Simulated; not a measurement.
W$_{2}$CH$_{2}$O$_{2}$:
```yaml
crystal:
  lattice:
    - [2.91580, 0.00000, 0.00000]
    - [-1.45790, 2.52516, 0.00000]
    - [0.00000, 0.00000, 42.00000]
  atoms:
    - { symbol: H, position: [0.33333, 0.66667, 0.40924] }
    - { symbol: O, position: [0.33333, 0.66667, 0.43273] }
    - { symbol: W, position: [0.66667, 0.33333, 0.46803] }
    - { symbol: C, position: [0.00000, 0.00000, 0.50000] }
    - { symbol: W, position: [0.33333, 0.66667, 0.53197] }
    - { symbol: O, position: [0.66667, 0.33333, 0.56727] }
    - { symbol: H, position: [0.66667, 0.33333, 0.59076] }
```
Free-standing layer in the xy plane with vacuum along z and no interaction between images.

Relaxed with PBE.

Task: All from the unnamed program at the PBE level (PAW), unless another level is named. Give the electronic character.

Result: metallic.

Task: Predict the gap with spin–orbit coupling.

Result: none.

Task: What about the work function?

Result: 2.48 eV.

Space group P-3m1 (M2XT2 MXene (fcc sites)-type). The layer was typed in or built on a layer type; whether it exists free-standing was not checked. The cell was relaxed with PBE under the symmetry of its start; its stability against distortions is not shown here. The run is not spin-polarised. No Hubbard U is applied. Spin–orbit coupling is left out wherever it is not named.

Potentials: the later of the program's two PAW sets.
